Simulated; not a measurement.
Input file for the program:

Input:
```yaml
crystal:
  lattice:
    - [2.4985828246, 0.0, 0.0]
    - [-1.2492914123, 2.1638361996, 0.0]
    - [0.0, 0.0, 19.7810092907]
  atoms:
    - { symbol: B, position: [0.0, 0.0, 0.0834743047] }
    - { symbol: N, position: [0.3333333333, 0.6666666667, 0.0835731981] }
    - { symbol: B, position: [0.3333333333, 0.6666666667, 0.2499953242] }
    - { symbol: N, position: [0.6666666667, 0.3333333333, 0.2500871077] }
    - { symbol: B, position: [0.6666666667, 0.3333333333, 0.4164027229] }
    - { symbol: N, position: [0.0, 0.0, 0.4164673422] }
    - { symbol: B, position: [0.0, 0.0, 0.5834743047] }
    - { symbol: N, position: [0.6666666667, 0.3333333333, 0.5835731981] }
    - { symbol: B, position: [0.6666666667, 0.3333333333, 0.7499953242] }
    - { symbol: N, position: [0.3333333333, 0.6666666667, 0.7500871077] }
    - { symbol: B, position: [0.3333333333, 0.6666666667, 0.9164027229] }
    - { symbol: N, position: [0.0, 0.0, 0.9164673422] }
kpoints:
  mp_grid: { grid: [13, 13, 2] }
  band_path:
    path:
      - [[0.0, 0.0, 0.0], [0.5, 0.0, 0.0], [0.3333333333, 0.3333333333, 0.0], [0.0, 0.0, 0.0], [0.0, 0.0, 0.5], [0.5, 0.0, 0.5], [0.3333333333, 0.3333333333, 0.5], [0.0, 0.0, 0.5]]  # Γ-M-K-Γ-A-L-H-A
      - [[0.5, 0.0, 0.5], [0.5, 0.0, 0.0]]  # L-M
      - [[0.3333333333, 0.3333333333, 0.5], [0.3333333333, 0.3333333333, 0.0]]  # H-K
      - [VBM, CBM]
    npoints: 12
hamiltonian:
  xc: r2scan
  dispersion: d4
  pseudopotentials: { kind: paw }
scf:
  n_extra_bands: 24
  convergence: { dr2_threshold: 0.0000000001 }
  occupations: { method: fixed }
checkpoint: { write: static.run }
output:
  forces: true
  stress: true
  eigenvalues: true
  cutoff_correction: 700 eV
  dos:
    e_range: [-15.0, 12.0]
    de: 0.05
    nscf_kmesh: { grid: [19, 19, 3] }
    projected: { site_lists: { cell: [B, N] } }
```

Output (shortened):

```
Pseudopotential: B, paw, valence charge 3
Pseudopotential: N, paw, valence charge 5
Functional definition: r2SCAN
Crystal: 12 atoms, lattice volume = 106.947 Å³
Basis set: ecut = 500 eV, 2731 PW (Γ), exchange–correlation on 80×80×600 points (64 copies of the dense FFT grid, shifted against one another)
Bands: 48, of which v1, the nominal top of the filled ones, is band 24 counted from 1 (23 counted from 0)
Symmetry: 12 space group operations
Space group: P63mc (ITA 186), of the structure as read, at distance tolerance 4.7e-5 Å
k-points: 42 of 338
SCF iter   1: F=—  HF=-3265.175051 eV  |F-HF|=—  |Δ(HF+E_count)|=         —  Δρ=8.52e-3  dr2=5.64e-2  dr2_τ=2.09e0  ethr=1.77e-3  ⟨swp⟩=5.1  Hψ=7261  notcnv=0  defer=903
preconditioner: auto → none
SCF iter   2: F=—  HF=-3265.569613 eV  |F-HF|=—  |Δ(HF+E_count)|=   3.95e-1  Δρ=5.18e-3  dr2=1.26e-2  dr2_τ=8.50e-4  ethr=1.17e-4  ⟨swp⟩=2.0  Hψ=3456  notcnv=0  defer=916
SCF iter   3: F=—  HF=-3265.568806 eV  |F-HF|=—  |Δ(HF+E_count)|=   8.07e-4  Δρ=7.97e-4  dr2=5.23e-4  dr2_τ=2.91e-4  ethr=2.62e-5  ⟨swp⟩=2.9  Hψ=2315  notcnv=0  defer=924
SCF iter   4: F=—  HF=-3265.568763 eV  |F-HF|=—  |Δ(HF+E_count)|=   4.27e-5  Δρ=2.82e-4  dr2=6.91e-5  dr2_τ=5.45e-6  ethr=1.09e-6  ⟨swp⟩=2.0  Hψ=2269  notcnv=0  defer=924
SCF iter   5: F=—  HF=-3265.568749 eV  |F-HF|=—  |Δ(HF+E_count)|=   1.48e-5  Δρ=9.19e-5  dr2=1.47e-5  dr2_τ=6.08e-7  ethr=1.44e-7  ⟨swp⟩=2.0  Hψ=2236  notcnv=0  defer=758
SCF iter   6: F=—  HF=-3265.568743 eV  |F-HF|=—  |Δ(HF+E_count)|=   5.94e-6  Δρ=6.45e-5  dr2=3.25e-6  dr2_τ=1.26e-7  ethr=3.06e-8  ⟨swp⟩=2.1  Hψ=1778  notcnv=0  defer=748
SCF iter   7: F=—  HF=-3265.568744 eV  |F-HF|=—  |Δ(HF+E_count)|=   1.73e-6  Δρ=1.26e-5  dr2=1.25e-7  dr2_τ=2.51e-9  ethr=6.78e-9  ⟨swp⟩=2.5  Hψ=2281  notcnv=0  defer=748
SCF iter   8: F=—  HF=-3265.568745 eV  |F-HF|=—  |Δ(HF+E_count)|=   3.44e-8  Δρ=2.49e-6  dr2=4.89e-9  dr2_τ=8.50e-10  ethr=2.61e-10  ⟨swp⟩=2.0  Hψ=2276  notcnv=0  defer=748
SCF iter  10: F=-3265.568745 eV  HF=-3265.568745 eV  |F-HF|=5.46e-12  |Δ(HF+E_count)|=  1.20e-10  Δρ=1.11e-7  dr2=1.26e-11  dr2_τ=6.53e-13  ethr=1.00e-12  ⟨swp⟩=13.5  Hψ=13316  notcnv=0
SCF 1 converged in 10 iterations: F = -3265.568745 eV  dr2 = 1.26e-11
NSCF: frozen V_eff on 28 k-points
NSCF: frozen V_eff on 28 k-points
NSCF: frozen V_eff on 28 k-points
NSCF: frozen V_eff on 11 k-points
NSCF: frozen V_eff on 8 k-points
NSCF: frozen V_eff on 17 k-points
NSCF: frozen V_eff on 23 k-points
NSCF: frozen V_eff on 5 k-points
NSCF: frozen V_eff on 19 k-points
NSCF: frozen V_eff on 10 k-points
NSCF: frozen V_eff on 13 k-points
NSCF: frozen V_eff on 7 k-points
NSCF: frozen V_eff on 16 k-points
NSCF: frozen V_eff on 5 k-points
NSCF: frozen V_eff on 7 k-points
NSCF: frozen V_eff on 5 k-points
NSCF: frozen V_eff on 7 k-points
NSCF: frozen V_eff on 5 k-points
NSCF: frozen V_eff on 124 k-points
NSCF: frozen V_eff on 80 k-points
SCF converged after 10 iterations
Free energy (F): -3265.568745 eV
Harris-Foulkes:  -3265.568745 eV  (|F-HF|=5.46e-12)
Internal energy: -3265.568745 eV  (E = F + TS)
E sigma→0 (E₀):  -3265.568745 eV
Estimated correction to a cutoff of 700 eV: -0.020280 eV
Fermi energy:    4.643338 eV
--- Per-component energies (eV) ---
  E_band       = -138.685411
  E_kinetic    = 1103.267873
  E_local      = -2058.056067  (includes V_loc(G=0)·N_el)
  E_nonlocal   = 342.642295
  E_hartree    = 664.623559
  E_xc         = -546.493853
  E_vxc        = -757.797233  (∫ρ·V_xc dr)
  E_paw        = -1259.160212  (= ΣΔE_a)
  E_vpaw       = -141.294216  (= ΣTr[D̂ρ^β])
  E_aug_tail   = 0.000119  (compensation charges beyond the density's cutoff)
  E_vtau       = 43.304629  (kinetic-family band-sum trace: ∫τ·v_τ [+ j·A + Jᵃ·Aᵃ] dr)
  E_ewald      = -1511.269738
  E_disp       = -0.834680  (pairwise vdW)
  E_core_change = -0.288040  (= ΣΔE_core)
  E_smearing   =  0.000000  (= −TS)
  E_closure    = 0.000000  (closes the sum)
  Σ components = -3265.568745   (vs F -3265.568745, Δ=0.00e0)
  [band-id]    e_kinetic+e_local+e_nonlocal+2·e_hartree+e_vxc+e_vpaw+e_augmentation_tail+e_vtau = -138.685482   (vs E_band -138.685411, Δ=-7.01e-5)
--- Forces (eV/Å), atoms counted from 1 ---
  atom   1  B      0.00000000     0.00000000     0.00029483
  atom   2  N      0.00000000     0.00000000    -0.00054243
  atom   3  B      0.00000000     0.00000000     0.00040810
  atom   4  N      0.00000000     0.00000000    -0.00026767
  atom   5  B      0.00000000     0.00000000     0.00019520
  atom   6  N      0.00000000     0.00000000    -0.00012628
  atom   7  B      0.00000000     0.00000000     0.00029483
  atom   8  N      0.00000000     0.00000000    -0.00054243
  atom   9  B      0.00000000     0.00000000     0.00040810
  atom  10  N      0.00000000     0.00000000    -0.00026767
  atom  11  B      0.00000000     0.00000000     0.00019520
  atom  12  N      0.00000000     0.00000000    -0.00012628
  max |Σ_I F_I| component: 7.65e-5 eV/Å
--- Stress (GPa, compression-positive) ---
        0.001671       0.000000       0.000000
        0.000000       0.001671       0.000000
        0.000000       0.000000      -0.015972
  P = ⅓ Tr σ = -0.0042 GPa (-0.042 kbar)
--- Band table (eV; the first three rows and the last of 42) ---
  k-point 0: bands = ["-14.2536", "-14.1989", "-14.1598", "-14.0438", "-14.0042", "-13.9426", "-1.8552", "-1.4000", "-1.3643", "-0.3059", "-0.2669", "0.3829", "3.2243", "3.2243", "3.2248", "3.2248", "3.2624", "3.2624", "3.2633", "3.2633", "3.3003", "3.3003", …
  k-point 1: bands = ["-14.2354", "-14.2354", "-14.1028", "-14.1028", "-13.9633", "-13.9633", "-1.7323", "-1.7323", "-0.8649", "-0.8649", "0.1923", "0.1923", "3.2245", "3.2245", "3.2245", "3.2245", "3.2628", "3.2628", "3.2628", "3.2628", "3.3006", "3.3006", …
  k-point 2: bands = ["-14.1325", "-14.0786", "-14.0395", "-13.9255", "-13.8858", "-13.8254", "-1.6883", "-1.2370", "-1.2012", "-0.1518", "-0.1128", "0.5323", "2.7182", "2.7192", "2.7559", "2.7585", "2.7938", "2.7961", "2.9912", "2.9922", "3.0301", "3.0320", …
  k-point 41: bands = ["-10.4178", "-10.4178", "-10.3771", "-10.3771", "-10.3379", "-10.3379", "-3.7252", "-3.7252", "-3.6759", "-3.6759", "-3.6233", "-3.6233", "-2.6898", "-2.6898", "-2.6456", "-2.6456", "-2.6036", "-2.6036", "4.2581", "4.2581", "4.4674", …
```

Cost: very roughly 2.9 core-minutes on shared cores.

Space group P6_3mc. The start of the workflow was typed in or built on a structure type. Its sites differ from those of the usual phase in this space group: another stacking or structure type. Symmetry was held in the r²SCAN+D4 relaxation; whether a distortion lowers the energy is not shown.

Potentials: the later of the program's two PAW sets.

The program is a plane-wave DFT code.
